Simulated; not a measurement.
BeF2:
```cif
data_Be3F6
_chemical_formula_sum 'Be3 F6'
_space_group_name_H-M_alt 'P 1'
_space_group_IT_number 1
_cell_length_a 4.75655
_cell_length_b 4.75655
_cell_length_c 5.20601
_cell_angle_alpha 90.000
_cell_angle_beta 90.000
_cell_angle_gamma 120.000
loop_
_space_group_symop_operation_xyz
  'x, y, z'
loop_
_atom_site_label
_atom_site_type_symbol
_atom_site_fract_x
_atom_site_fract_y
_atom_site_fract_z
_atom_site_occupancy
Be1 Be 0.46982 0.00000 0.33333 1
Be2 Be 0.00000 0.46982 0.66667 1
Be3 Be 0.53018 0.53018 0.00000 1
F1 F 0.41512 0.26791 0.21428 1
F2 F 0.73209 0.14721 0.54761 1
F3 F 0.85279 0.58488 0.88094 1
F4 F 0.26791 0.41512 0.78572 1
F5 F 0.14721 0.73209 0.45239 1
F6 F 0.58488 0.85279 0.11906 1
```

Relaxed with PBEsol.

Problem. Decompose the optical modes at the zone centre into irreducible representations, and say which are infrared and Raman allowed.

Solution. Point group 32: Γ_opt = 4A1 + 4A2 + 8E. Infrared: A2, E. Raman: A1, E.

Problem. Assign frequencies (DFPT, the unnamed program at the PBEsol level (PAW); without the LO–TO term).

Solution. E 87, A1 147, E 183, A2 261, E 290, A1 302, A1 351, E 368, A2 399, E 586, E 750, A2 751, A1 754, E 802, A2 810, E 862 cm⁻¹.

Space group P3_121. The workflow started from a Materials Project entry (that database holds measured and hypothetical structures alike); the Crystallography Open Database files this formula in space group No. 152, but the cells were not matched. Its standing as an ambient phase is unchecked. The cell was relaxed with PBEsol under the symmetry of its start; phonons on a q-mesh show no instability.

Potentials: the earlier of the program's two PAW sets. The files were generated under PBE; for other functionals the program regenerates the frozen cores, and for LDA and PBEsol the local potential too.
